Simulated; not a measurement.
## Fields on a plane of Sr2MoO4 (space group I4/mmm)

```
CELL_PARAMETERS angstrom
     -1.92286     1.92286     6.32682
      1.92286    -1.92286     6.32682
      1.92286     1.92286    -6.32682
ATOMIC_POSITIONS crystal
  Sr 0.35138 0.35138 0.00000
  Sr 0.64862 0.64862 0.00000
  Mo 0.00000 0.00000 0.00000
  O  0.50000 0.00000 0.50000
  O  0.00000 0.50000 0.50000
  O  0.83601 0.83601 0.00000
  O  0.16399 0.16399 0.00000
```

The slice is a (001) plane (indices of the conventional cell) through the point (0.836, 0.836, 0.000) (fractional), spanned by u = [101] and v = [011] in vectors of this cell: u (3.85 Å) and v (3.85 Å, at 90° to u). It covers one period; positions are fractions (u, v).

Atoms on it: Sr at (0.50, 0.50), 0.2 Å off the plane; O at (0.00, 0.00). No other atoms lie within 1 Å of the plane.

Method: LDA (plane waves to 420 eV, PAW, scalar-relativistic). k mesh 17×17×17. These are valence fields of a PAW run, semicore shells included where kept as valence: close to a nucleus they are smooth pseudo fields. Sr2MoO4 is run without spin polarisation and with no Hubbard U. Sr2MoO4 was relaxed with its symmetry unable to fall. This structure of Sr2MoO4 comes from the Materials Project and wasn't matched to a measured cell, so whether it has been observed is unchecked.

```
|xxxxx99987778999xxxx|
|xxxx8998766678998xxx|
|xxx788765434567887xx|
|xx88875310001357888x|
|99987520000000257899|
|9997520000x000025799|
|99863000xxxxx0003689|
|8875100xxxxxxx001578|
|8764000xxxxxxx000467|
|876300xxxxxxxxx00367|
|8764000xxxxxxx000467|
|8875100xxxxxxx001578|
|99863000xxxxx0003689|
|9997520000x000025799|
|99987520000000257899|
|xx88875310001357888x|
|xxx788765434567887xx|
|xxxx8998766678998xxx|
|xxxxx99987778999xxxx|
|xxxxx99988888999xxxx|
```
Scale: ten equal steps from 3.00 (start of '0') to 11.76 (end of '9'), in the order '0123456789'. Values: electrostatic potential energy of an electron, from the cell's mean, in eV. The map has 20 points along u (one character each, u = 0 at the left) and 20 along v (v = 0 in the bottom row). Points within 0.8 Å of a nucleus are blanked (x), as the pseudised field means little there. Values under 3 eV are set to 3. The zero, the cell's mean, hangs on the PAW cores.

```
v \ u  0.00  0.10  0.20  0.30  0.40  0.50  0.60  0.70  0.80  0.90
-----  ----  ----  ----  ----  ----  ----  ----  ----  ----  ----
0.90      x  0.82  0.75  0.28  0.04  0.03  0.04  0.28  0.75  0.82
0.80   0.80  0.75  0.37  0.07  0.20  0.41  0.20  0.07  0.37  0.75
0.70   0.48  0.28  0.07  0.41  0.83  0.87  0.83  0.41  0.07  0.28
0.60   0.07  0.04  0.20  0.83  0.83  0.66  0.83  0.83  0.20  0.04
0.50   0.02  0.03  0.41  0.87  0.66     x  0.66  0.87  0.41  0.03
0.40   0.07  0.04  0.20  0.83  0.83  0.66  0.83  0.83  0.20  0.04
0.30   0.48  0.28  0.07  0.41  0.83  0.87  0.83  0.41  0.07  0.28
0.20   0.80  0.75  0.37  0.07  0.20  0.41  0.20  0.07  0.37  0.75
0.10      x  0.82  0.75  0.28  0.04  0.03  0.04  0.28  0.75  0.82
0.00      x     x  0.80  0.48  0.07  0.02  0.07  0.48  0.80     x
```

Values: electron localisation function (ELF). Points within 0.4 Å of a nucleus are blanked (x), as the pseudised field means little there.
